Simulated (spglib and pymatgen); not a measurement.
```cif
data_RuZr
_chemical_formula_sum 'Zr1 Ru1'
_space_group_name_H-M_alt 'Pm-3m'
_space_group_IT_number 221
_space_group_name_Hall '-P 4 2 3'
_cell_length_a 3.26200
_cell_length_b 3.26200
_cell_length_c 3.26200
_cell_angle_alpha 90.000
_cell_angle_beta 90.000
_cell_angle_gamma 90.000
loop_
_atom_site_label
_atom_site_type_symbol
_atom_site_symmetry_multiplicity
_atom_site_Wyckoff_symbol
_atom_site_fract_x
_atom_site_fract_y
_atom_site_fract_z
_atom_site_occupancy
Zr1 Zr 1 b 0.50000 0.50000 0.50000 1
Ru1 Ru 1 a 0.00000 0.00000 0.00000 1
```

Problem. Describe the stacking of atomic layers parallel to (110) and the surface mesh of an ideal cut.

Solution. Surface mesh 3.262 Å × 4.613 Å, angle 90.0°, area 15.05 Å². The stacking repeats (up to a lateral shift) every 2.307 Å. Layers (atoms within 0.1 Å grouped), per mesh:

```
layer  height (Å)  atoms  gap to next (Å)
-----  ----------  -----  ---------------
1            0.00  Ru Zr             2.31
```

Structure: Materials Project mp-214, relaxed with DFT. (spglib and pymatgen; tolerance 0.01 Å.)
